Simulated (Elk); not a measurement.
MnSe (Fm-3m): Kerr rotation and ellipticity

```
Mn Se
1.0
     0.00000    2.72000    2.72000
     2.72000    0.00000    2.72000
     2.72000    2.72000    0.00000
Mn Se
1 1
Cartesian
  0.0000 0.0000 0.0000
  2.7200 2.7200 2.7200
```

The source of the geometry is a structure as deposited in COD (the entry's cell lengths or inner coordinates differ somewhat from later room-temperature determinations); atoms and cell stay fixed.

Functional, mesh and filling: LDA, 9×9×9 k mesh, Fermi–Dirac smearing of 0.03 eV. Elk is version 11.2.3 with local patches, all-electron APW+lo. Site moments are integrated in spheres about the atoms. Seed fields start moments on Mn1↑.

Spin–orbit coupling is on, with moments along z. The ground state is converged again, to looser thresholds, on a 14×14×14 mesh, where the moments are read and the optical conductivity of independent particles is summed with a Lorentzian width of 0.2 eV and a Drude term of the same width. θ + iε = −σxy/(σxx √(1 + 4πiσxx/ω)) for light along z, polarised along x, and the spin magnetisation along +z, which has the majority spins' angular momentum along −z.

Site moments (μB): Mn1 4.14, Se2 0.10. Cell moment 4.54 μB. Orbital moments in the spheres (μB, signed like the spin moments): Mn1 +0.022, Se2 -0.003.

Where is the Kerr rotation largest under 7 eV, and what does the spectrum look like?

-0.86° at 1.8 eV.
| ħω (eV) | rotation θ (°) | ellipticity ε (°) | Re σxx (10¹⁵ s⁻¹) | ω Im σxy (10³⁰ s⁻²) |
| --- | --- | --- | --- | --- |
| 0.30 | +0.012 | +0.018 | 4.29 | -0.001 |
| 0.60 | +0.021 | +0.081 | 1.89 | +0.015 |
| 0.90 | +0.014 | +0.110 | 1.15 | +0.012 |
| 1.20 | +0.150 | +0.254 | 0.94 | -0.012 |
| 1.50 | -0.472 | +0.749 | 0.96 | -0.039 |
| 1.80 | -0.864 | +0.025 | 1.16 | -0.034 |
| 2.10 | -0.258 | -0.287 | 1.40 | +0.048 |
| 2.39 | -0.312 | -0.402 | 1.82 | +0.107 |
| 2.69 | -0.131 | -0.025 | 2.60 | -0.035 |
| 2.99 | -0.153 | -0.117 | 3.74 | +0.096 |
| 3.29 | -0.282 | -0.031 | 5.70 | +0.094 |
| 3.59 | -0.340 | -0.194 | 6.34 | +0.767 |
| 3.89 | -0.288 | -0.196 | 7.13 | +0.983 |
| 4.19 | -0.286 | -0.288 | 5.48 | +0.790 |
| 4.49 | -0.218 | -0.395 | 4.70 | +0.626 |
| 4.79 | -0.189 | -0.457 | 4.63 | +0.647 |
| 5.09 | +0.062 | -0.501 | 4.59 | +0.197 |
| 5.39 | +0.183 | -0.145 | 4.19 | -0.230 |
| 5.69 | -0.058 | -0.129 | 3.61 | +0.116 |
| 5.99 | -0.130 | -0.454 | 3.39 | +0.333 |
| 6.29 | +0.127 | -0.254 | 3.42 | +0.007 |
| 6.59 | +0.114 | -0.451 | 3.78 | +0.214 |
| 6.88 | +0.438 | -0.177 | 3.98 | -0.434 |

Elk makes no search for lower states. An unnamed-code run of the same cell ends with similar spin moments, but no second code checked the orbital moments or the optical spectrum, which moves with the basis, the empty states and the mesh. These are results for the start and cell typed. The real compound can order otherwise, in a larger cell, or not at all, since semilocal functionals at zero temperature often overstate magnetism.

Timing: the Elk run behind this (2 atoms in its input) took 4.7 min on 2 threads of Arm Neoverse V2. The command was `OMP_NUM_THREADS=2 elk`. The host was shared with other jobs.
